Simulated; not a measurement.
B (α-B12, R-3m) at seven volumes, PBEsol in a plane-wave PAW code, shape and atoms relaxed at each. One row is withheld.

| V (Å³/atom) | P (GPa) | gap on the k-mesh (eV) |
|---|---|---|
| 6.506 | 24.54 | 0.90 |
| 6.720 | 15.15 | 1.06 |
| 6.935 | 7.02 | 1.21 |
| 7.149 | -0.01 | 1.36 |
| 7.364 | -6.09 | 1.47 |
| 7.578 | ? | ? |
| 7.793 | -15.81 | 1.63 |

**Question.** Fit the shown pressures and predict the withheld one.

**Answer.** P = (3/2)B₀(x^(7/2) − x^(5/2))[1 + (3/4)(B′ − 4)(x − 1)] with x = (V₀/V)^(2/3). Least squares on the six rows gives V₀ = 7.149 Å³/atom, B₀ = 217 GPa, B′ = 3.88. At V = 7.578, x = 0.9619 and P = -11.29 GPa. The run itself gave -11.32 GPa.

**Question.** Do the same for the gap.

**Answer.** A parabola in y = ln(V/V₀) gives E_g = 1.35 + (4.0)y + (-9)y² eV; at y = 0.0583 that is 1.56 eV. The run gave 1.55 eV.

The cell was relaxed with PBEsol under the symmetry of its start.

Potentials: the earlier of the program's two PAW sets. The files were generated under PBE; for other functionals the program regenerates the frozen cores, and for LDA and PBEsol the local potential too.
